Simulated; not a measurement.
Relaxed candidate structures of Sn:

A. Pm-3m (No. 221), cP1, AFLOW prototype A_cP1_221_a (A_h); a = b = c = 3.031 Å, α = β = γ = 90.00°; Sn 1b (0.500, 0.500, 0.500)

B. I4₁/amd, origin choice 1 (No. 141), tI4, AFLOW prototype A_tI4_141_a (A5, as in Sn); a = b = 5.8329 Å, c = 3.1581 Å, α = β = γ = 90.00°; Sn 4a (0.000, 0.000, 0.000)

C. I4/mmm (No. 139), tI2, AFLOW prototype A_tI2_139_a (A_a); a = b = 3.9219 Å, c = 3.4169 Å, α = β = γ = 90.00°; Sn 2a (0.000, 0.000, 0.000)

**Question.** Order them by energy per atom (lowest first) at the level PBEsol (plane waves to 420 eV, PAW, scalar-relativistic).

**Answer.** B (reference), C (+0.02 eV/atom), A (+0.05 eV/atom)

3 runs with a doubtful electronic state, a coarser numerical grid, an end not at rest or a source that can't be used are left out. Each run could gain symmetry but not lose that of its start, so entries can be saddle points. From databases, or of a type measured for this composition: I4₁/amd, tI4, AFLOW prototype A_tI4_141_a (A5, as in Sn); the others are generated cells (placed on structure types, drawn at random, substituted or restacked) that were not matched to a known phase here. Static energies at zero pressure. No spin polarisation in the result.
